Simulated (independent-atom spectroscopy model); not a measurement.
## Electron backscattering and penetration of SmNiSb

Material: SmNiSb, density 8.313 g/cm³ (from a DFT-relaxed cell). Monte Carlo simulation with 6000 electron tracks, free-atom Dirac elastic cross sections and the Joy-Luo stopping power; no straggling, secondaries or channelling.

Beam tilt 30° from the normal.

```tsv
beam (keV)	backscatter coefficient	mean exit energy / beam energy	depth holding 99 % of tracks (nm)	median deposition depth (nm)	radius holding 90 % of exits (nm)
3	0.42	0.73	64	17	32
5	0.44	0.75	130	36	67
30	0.45	0.76	2200	610	1200
```

Run: 1.4 s of CPU time on 1 thread of Intel(R) Xeon(R) Processor @ 2.60GHz (shared host), peak memory 0.87 GiB.
